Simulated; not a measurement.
Data:

SnC:
```
CELL_PARAMETERS angstrom
      0.00000     2.51688     2.51688
      2.51688     0.00000     2.51688
      2.51688     2.51688     0.00000
ATOMIC_POSITIONS crystal
  Sn 0.00000 0.00000 0.00000
  C  0.25000 0.25000 0.25000
```

This is the PBEsol-relaxed structure. x, y and z are the axes in which the lattice vectors are written.

Problem. All from the unnamed program at the PBEsol level (PAW), unless another level is named. Estimate the Hill bulk and shear moduli.

Solution. 135 and 87.5 GPa.

Problem. And the piezoelectric stress constants (proper, relaxed ions, C/m²)?

Solution. e14 = e25 = e36 = 0.19.

Space group F-43m (zinc blende). The start of the workflow was typed in or built on a structure type; neither database checked (COD, Materials Project) lists it. Whether it is the stable phase at ambient conditions was not checked. The cell was relaxed with PBEsol under the symmetry of its start; of distortions, only those at the zone centre were tested. Its formation energy is positive at this level, so the cell may be metastable or incomplete. Scalar-relativistic: spin–orbit coupling is off unless named, which matters more the heavier the elements.

Potentials: the earlier of the program's two PAW sets. The files were generated under PBE; for other functionals the program regenerates the frozen cores, and for LDA and PBEsol the local potential too.
